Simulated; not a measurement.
CuPt-type ThSb: a workflow

Level of theory: DFT, PBEsol, scalar-relativistic, no spin polarisation; plane waves to 420 eV with PAW datasets, 8×8×8 k-mesh, Gaussian smearing of 0.05 eV; PAW files: the program's generated set soft_2.

This is a trial structure: such lanthanide and actinide compounds mostly take the rock-salt structure.

The start:

```
CELL_PARAMETERS angstrom
2.21406 1.27829 3.59259
-2.21406 1.27829 3.59259
0.00000 -2.55657 3.59259
ATOMIC_POSITIONS crystal
Th 0.50000 0.50000 0.50000
Sb 0.00000 0.00000 0.00000
```

The first steps of the search for zero pressure:

| run | level | k-mesh | kind | V (Å³/atom) | P (GPa) | gap on the mesh (eV) |
| --- | --- | --- | --- | --- | --- | --- |
| 1 | PBEsol | 6×6×6 | shape and atoms relaxed, volume fixed | 30.50 | 2.0 | metal |

At which volume does PBEsol reach zero pressure?

31.18 Å³/atom, about 2.2 % over the start.

The steps that followed:

| run | level | k-mesh | kind | V (Å³/atom) | P (GPa) | E − E(final) (meV/atom) | gap on the mesh (eV) |
| --- | --- | --- | --- | --- | --- | --- | --- |
| 2 | PBEsol | 6×6×6 | shape and atoms relaxed, volume fixed | 31.20 | 0.0 | – | metal |
| 3 | PBEsol | 8×8×8 | shape and atoms relaxed, volume fixed | 31.20 | -0.1 | 0.0 | metal |
| 4 | PBEsol | 8×8×8 | shape and atoms relaxed, volume fixed | 31.07 | 0.3 | 0.1 | metal |
| 5 | PBEsol | 8×8×8 | shape and atoms relaxed, volume fixed | 31.18 | 0.0 | 0.0 | metal |

The cell is relaxed to zero pressure at this level.

The final structure (symmetry read at 0.01 Å). Symmetry: R-3m, No. 166, trigonal system. Conventional cell: a = 4.461 Å, b = 4.461 Å, c = 10.857 Å, α = 90.00°, β = 90.00°, γ = 120.00°. Around Th (site symmetry -3m) lie 6 Sb at 3.15 Å. Around Sb (site symmetry -3m) lie 6 Th at 3.15 Å. (Shells end 15 % past the nearest neighbour.)

| atom | site | symmetry | x | y | z |
| --- | --- | --- | --- | --- | --- |
| Th | 3b | -3m | 0.3333 | 0.6667 | 0.1667 |
| Sb | 3a | -3m | 0.0000 | 0.0000 | 0.0000 |

- At the final geometry the gap, band path included, is zero (metallic).
- The equation of state gives B0 = 87 GPa and B0′ = 4.3.
- Against the elements' standard states, run alike and uncorrected, the formation energy is -0.89 eV/atom.
- The runs in the table took roughly 0.6 core-minutes.

**Why it comes out so.**

The calculation's cell holds 27 valence electrons, an odd number. Without magnetic order each band takes two, so one stays part-filled and the crystal must be a metal. (Only strong correlation, outside this picture, could make a Mott insulator of it.) A formal count (Th⁴⁺, Sb³⁻) leaves 1 electron a formula unit beyond the anions' closed shells. It goes into the bands above the anion p states, which fits the metal found.

No spin–orbit coupling, a notable omission for heavy elements. Spin polarisation wasn't tried.
